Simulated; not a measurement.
Level of theory: DFT PBE, scalar-relativistic, plane waves, PAW. Settings: cutoff 420 eV, Γ-centred meshes spaced at most about 0.3 Å⁻¹, and about 0.25 Å⁻¹ or finer for metals (2π included), Gaussian smearing. No spin polarisation.

All energies are static (0 K, no zero-point motion).

Task: Order these relaxed structures of SbAsF2 by energy, lowest first, with the energy over the lowest of them.
1.

```xyz
4
Lattice="3.8687 0.0000 0.0000 -1.9343 3.3504 0.0000 0.0000 0.0000 6.3782" Properties=species:S:1:pos:R:3 pbc="T T T"
Sb    0.0000    0.0000    1.2166
As    0.0000    0.0000    4.8520
F     0.0000    2.2336    4.8745
F     1.9343    1.1168    4.8745
```

2.

```xyz
4
Lattice="2.9013 0.0000 0.0000 0.0000 3.1751 0.0000 0.0000 0.0000 10.2297" Properties=species:S:1:pos:R:3 pbc="T T T"
Sb    1.4507    0.0000    0.0000
As    0.0000    0.0000    5.1149
F     0.0000    1.5875    6.4733
F     0.0000    1.5875    3.7564
```

3.

```xyz
4
Lattice="4.2310 0.0000 0.0000 0.0000 4.2310 0.0000 0.0000 0.0000 4.4587" Properties=species:S:1:pos:R:3 pbc="T T T"
Sb    0.0000    0.0000    0.0000
As    2.1155    2.1155    2.2293
F     0.0000    0.0000    2.2293
F     2.1155    2.1155    0.0000
```

4.

```xyz
4
Lattice="4.8083 0.0000 0.0000 0.0000 4.8083 0.0000 0.0000 0.0000 3.0185" Properties=species:S:1:pos:R:3 pbc="T T T"
Sb    0.0000    0.0000    0.0000
As    2.4042    2.4042    1.5092
F     0.0000    2.4042    0.0000
F     2.4042    0.0000    0.0000
```

Result: 2 (0 meV/atom), 1 (134 meV/atom), 4 (343 meV/atom), 3 (566 meV/atom). Forms: cell 2 Pmmm; cell 1 P6mm; cell 4 P4/mmm; cell 3 P4/mmm. Cell 2 holds Sb–Sb chains (shortest 2.90 Å); cell 4 holds Sb–Sb chains (shortest 3.02 Å) (bonds between like non-metal atoms; other contacts aren't counted). All come from invented guesses. The lowest form computed isn't among them: it has space group P6/mmm (No. 191), 18.8 Å³/atom and lies 110 meV/atom below the best shown.

No dispersion correction is applied, so the spacing and binding between layers, chains or molecules are poorly described (Pmmm, P6mm, P4/mmm at 20.0 Å³/atom), and this can change margins and order among such cells. Spin–orbit coupling, which can matter for Sb, is left out. Cells relaxed within their symmetry can be saddle points. Some types were kept out of the candidates beforehand, so the set may lack a known form.
